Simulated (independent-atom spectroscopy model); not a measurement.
**X-ray reflectivity of Ga₂O₃ / Al / Al₂O₃**

Model calculation of the specular X-ray reflectivity by Parratt recursion with Névot-Croce roughness and Henke factors; no beam divergence or background; θ is the grazing angle of incidence, not 2θ. Photon energy 6930.3 eV; layers from the top.

```tsv
layer	density (g/cm³)	thickness (nm)	roughness of its top (nm)
Ga₂O₃	5.62	1.62	0.54
Al	2.38	5.15	0.54
Al₂O₃	3.95	substrate	0.1
```

(θ (°), log₁₀ R): (0.100, -0.01), (0.150, -0.01), (0.200, -0.02), (0.250, -0.03), (0.300, -0.05), (0.350, -1.07), (0.400, -2.68), (0.450, -2.24), (0.500, -1.97), (0.550, -1.89), (0.600, -1.88), (0.650, -1.92), (0.700, -2.00), (0.750, -2.10), (0.800, -2.22), (0.850, -2.36), (0.900, -2.53), (0.950, -2.71), (1.000, -2.91), (1.050, -3.10), (1.100, -3.25), (1.150, -3.34), (1.200, -3.35), (1.250, -3.33), (1.300, -3.30), (1.350, -3.28), (1.400, -3.29), (1.450, -3.32), (1.500, -3.37), (1.550, -3.44), (1.600, -3.54), (1.650, -3.67), (1.700, -3.82), (1.750, -4.01), (1.800, -4.24), (1.850, -4.50), (1.900, -4.77), (1.950, -4.95), (2.000, -4.95), (2.050, -4.83), (2.100, -4.72), (2.150, -4.65), (2.200, -4.61), (2.250, -4.62), (2.300, -4.65), (2.350, -4.72), (2.400, -4.82), (2.450, -4.96), (2.500, -5.14), (2.550, -5.37)

The reflectivity stays below one half from 0.35° on. Away from its ends the grid shows 3 minima deeper than 0.02 in log₁₀ R, and log₁₀ R is -5.4 at 2.55°.
